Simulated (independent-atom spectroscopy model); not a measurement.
## X-ray reflectivity of La₂O₃ / WSe₂ / SiC

Calculated: specular X-ray reflectivity by Parratt recursion with Névot-Croce roughness and Henke factors; no beam divergence or background; θ is the grazing angle of incidence, not 2θ. Photon energy 8047.8 eV; layers from the top.

```tsv
layer	density (g/cm³)	thickness (nm)	roughness of its top (nm)
La₂O₃	6.36	4.16	0.55
WSe₂	8.85	7.87	0.46
SiC	3.21	substrate	0.23
```

(θ (°), log₁₀ R): (0.100, -0.03), (0.150, -0.05), (0.200, -0.08), (0.250, -0.11), (0.300, -0.18), (0.350, -0.31), (0.400, -0.57), (0.450, -1.08), (0.500, -2.14), (0.550, -2.67), (0.600, -2.03), (0.650, -2.01), (0.700, -2.27), (0.750, -2.87), (0.800, -3.97), (0.850, -2.99), (0.900, -2.62), (0.950, -2.54), (1.000, -2.63), (1.050, -2.87), (1.100, -3.33), (1.150, -4.21), (1.200, -4.11), (1.250, -3.58), (1.300, -3.41), (1.350, -3.44), (1.400, -3.65), (1.450, -4.06), (1.500, -4.73), (1.550, -4.64), (1.600, -4.22), (1.650, -4.08), (1.700, -4.13), (1.750, -4.38), (1.800, -4.92), (1.850, -5.71), (1.900, -4.90), (1.950, -4.51), (2.000, -4.36), (2.050, -4.37)

The reflectivity stays below one half from 0.35° on. Away from its ends the grid shows 5 minima deeper than 0.02 in log₁₀ R, and log₁₀ R is -4.4 at 2.05°.
